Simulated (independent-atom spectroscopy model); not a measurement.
## Microprobe k-ratios of In₃Pd₂

Material: In₃Pd₂, density 9.231 g/cm³ (from a DFT-relaxed cell). Simulated microprobe data: single-scattering Monte Carlo (8000 tracks, Dirac elastic cross sections, Joy-Luo stopping), k-ratios against notional pure-element standards, absorption on the way out, no fluorescence or Coster-Kronig feeding. H to Be give no line.

Input settings:

```yaml
task: "epma"
elements: ["In", "Pd"]
counts: [3, 2]
density: 9.231   # g/cm^3
beam_energy: 10.0   # keV
take_off_angle: 40   # deg
```

Beam 10 keV at normal incidence, take-off angle 40°.

```csv
line,mass share (%),k-ratio,k / mass fraction,escaping fraction,mean depth (nm)
In Lα,61.8,0.594,0.96,0.92,83
Pd Lα,38.2,0.383,1.00,0.93,87
```

Run: 0.32 s of CPU time on 1 thread of Intel(R) Xeon(R) Processor @ 2.60GHz (shared host), peak memory 0.87 GiB. The time includes the standards where they had not yet been cached.
